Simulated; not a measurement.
Data:

TaGeO:
```yaml
crystal:
  lattice:
    - [3.43406, 0.00000, 0.00000]
    - [0.00000, 3.43406, 0.00000]
    - [0.00000, 0.00000, 6.94469]
  atoms:
    - { symbol: Ta, position: [0.00000, 0.50000, 0.69808] }
    - { symbol: Ta, position: [0.50000, 0.00000, 0.30192] }
    - { symbol: Ge, position: [0.00000, 0.00000, 0.00000] }
    - { symbol: Ge, position: [0.50000, 0.50000, 0.00000] }
    - { symbol: O, position: [0.50000, 0.00000, 0.60045] }
    - { symbol: O, position: [0.00000, 0.50000, 0.39955] }
```

This is the PBE-relaxed structure.

Problem. All from plane-wave PAW PBE, unless another level is named. Predict the electronic character.

Solution. metallic (no gap).

Problem. What about the formation energy from the elements (no fitted shifts)?

Solution. -0.66 eV/atom.

Problem. And the density of states at the Fermi level?

Solution. 0.73 states/eV per atom (mean over ±0.08 eV).

Space group P4/nmm. The start of the workflow was typed in or built on a structure type; neither database checked (COD, Materials Project) lists it. Whether it is the stable phase at ambient conditions was not checked. The PBE relaxation kept the symmetry of its start; its stability against distortions is not shown here. No spin polarisation was allowed. The volume moved by -16 % from the start of the relaxation. The references are the lowest solids computed at this level, not always the standard phases (solids in place of the gases). Scalar-relativistic: spin–orbit coupling is off unless named, which matters more the heavier the elements.

Potentials: the earlier of the program's two PAW sets.
